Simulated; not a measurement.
Level of theory: DFT, PBEsol, scalar-relativistic, no spin polarisation; plane waves to 600 eV with PAW datasets, Γ-centred 8×8×8 mesh, 0.05 eV Gaussian smearing; PAW files: the program's generated set soft_2.

A crystal of composition XPtSi, relaxed at this level of theory, gives this pattern between 10° and 80°.

Cu Kα1 powder pattern (kinematic, no thermal factors).
2θ (°) (relative intensity): 24.38 (23), 31.39 (100), 39.56 (14), 42.90 (33), 47.02 (8), 49.95 (4), 54.11 (22), 59.77 (25), 65.52 (3), 66.71 (12), 67.91 (3), 71.41 (20), 78.59 (6)

Question: Which lattice and cell does the pattern come from?

Answer: Hexagonal, space group P-6m2 (No. 187), a = 4.213 Å, b = 4.213 Å, c = 4.552 Å, α = 90.00°, β = 90.00°, γ = 120.00°. The line positions fix the lattice at most, not the space group, and lines under 1 % of the strongest aren't listed; this is the group of the computed cell.

A compound XPtSi has these computed properties.

| Quantity | Value |
| --- | --- |
| Band gap | zero (metallic) |
| Density of states at the Fermi level | about 0.6 states/(eV·atom) |
| f electrons (orthogonalised atomic orbitals) | X 0.51 |
| Formation energy from the elements (0 K, uncorrected) | -1.06 eV/atom |
| Bulk modulus (Birch–Murnaghan) | 106 GPa |
| Pressure derivative B0′ | 4.2 |

Sites: X on 1a, Pt on 1f, Si on 1d.

Question: Which element is X?
A. Fr
B. Pa
C. Ra
D. Ac

Answer: D. X is Ac, so the compound is AcPtSi.

The start was a prototype's sites filled with these elements, not a measured cell.

Scalar-relativistic only: spin–orbit splittings of the heavy atoms' levels are missing. The cell is a metal with an odd number of electrons, and spin polarisation wasn't tried.

Wall time of the runs with 3 atoms in the input, where recorded: PBEsol fixed-volume relaxation (4 runs), 26 to 33 s each; PBEsol single point, 50 s. They ran on 4 threads (processor not recorded). Launch command: `dft run input.yaml --threads 4 --pin off --max-ram 4096MiB --backend cpu --events-out ev --progress --plain --runs-dir out`. Each time covers all that its run computed. The program was a development build.
